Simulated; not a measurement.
# How far is this ZrSnTe from the hull?

Level of theory: DFT PBE, scalar-relativistic, plane waves, PAW. All cells share a 420 eV cutoff and Γ-centred k meshes spaced at most about 0.3 Å⁻¹ (about 0.25 or finer for metals, 2π included). No spin polarisation.

The zero of energy is the elements' standard structures at the same level; no fitted shifts are applied. The references include grey tin.

These are static total energies at zero pressure. Spin–orbit coupling, which can matter for Te, is left out. The reference form of Te is held partly by dispersion forces, which this level lacks.

The competitors are the elements and 19 reference phases of this chemical system (from databases or known types, among them Sn3Te, SnTe, SnTe3, Zr2Sn, Zr3Sn, Zr5Sn3, Zr5Sn4, ZrSn), relaxed at the same level; some compounds that the Crystallography Open Database lists aren't among them, so the margin is a lower bound.

The candidate was reached from: random cell.

```cif
data_structure
_symmetry_space_group_name_H-M 'P4mm'
_symmetry_Int_Tables_number 99
_cell_length_a 3.5715
_cell_length_b 3.5715
_cell_length_c 6.4429
_cell_angle_alpha 90.000
_cell_angle_beta 90.000
_cell_angle_gamma 90.000
_cell_volume 82.18
loop_
_atom_site_label
_atom_site_type_symbol
_atom_site_symmetry_multiplicity
_atom_site_Wyckoff_symbol
_atom_site_fract_x
_atom_site_fract_y
_atom_site_fract_z
_atom_site_occupancy
Zr1 Zr 1 a 0.00000 0.00000 0.47043 1
Sn1 Sn 1 b 0.50000 0.50000 0.75953 1
Te1 Te 1 b 0.50000 0.50000 0.22613 1
```

Question: Is it stable, and against what?

Answer: Not the lowest form: another structure of the same formula lies lower. Its formation energy is -0.441 eV/atom. The lowest competing phase at this composition is this:

```tsv
phase	space group	source	share of atoms	ΔE_f (eV/atom)
ZrSnTe	P4/nmm (No. 129)	Materials Project	1.0000	-0.683
```

The candidate lies 0.24 eV/atom above this phase. Its margin to the true hull is at least that. The candidate matches no cell in the subsets of the Crystallography Open Database and the Materials Project at hand. A phase this far over the hull is unlikely to be made.
